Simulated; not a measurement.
ZnS:
```
CELL_PARAMETERS angstrom
      3.56492     0.00000     0.00000
     -1.78246     3.08731     0.00000
      0.00000     0.00000     5.81647
ATOMIC_POSITIONS crystal
  Zn 0.00000 0.00000 0.00000
  Zn 0.00000 0.00000 0.50000
  S  0.33333 0.66667 0.25000
  S  0.66667 0.33333 0.75000
```

Relaxed with PBEsol. Special points in fractions of this cell's reciprocal vectors: Γ (0.000, 0.000, 0.000); M (0.500, 0.000, 0.000); K (0.333, 0.333, 0.000); A (0.000, 0.000, 0.500); L (0.500, 0.000, 0.500); H (0.333, 0.333, 0.500).

### Question
List the band energies nearest the valence-band maximum at these points for plane-wave PAW PBEsol.

### Answer
In eV from the valence-band maximum; about four levels below and three above (degenerate sets whole), none deeper than 8.9 eV; points with the same levels are listed once.

```tsv
k	below	above
Γ	-0.78 -0.78 -0.63 -0.11 -0.11	1.65 3.48 6.47 6.47
M	-3.97 -2.71 -2.14 -0.10	2.58 3.32 3.90
K	-2.88 -2.88 -2.60 -2.60	0.27 6.09 7.44 7.44
A	-0.39 -0.39 -0.39 -0.39	3.68 3.68 6.66 6.66 6.66 6.66
L	-1.60 -1.60 -1.59 -1.59	2.02 2.02 5.33 5.33
H	-4.32 -4.32 -0.40 -0.40	3.72 3.72 4.36 4.36
```

Space group P6_3/mmc (NiAs type). The start of the workflow was typed in or built on a structure type; neither database checked (COD, Materials Project) lists it. It is not the phase usual at ambient conditions (space group No. 186, 216). The cell was relaxed with PBEsol under the symmetry of its start; phonons on a q-mesh show weakly imaginary modes.

Potentials: the earlier of the program's two PAW sets. The files were generated under PBE; for other functionals the program regenerates the frozen cores, and for LDA and PBEsol the local potential too.
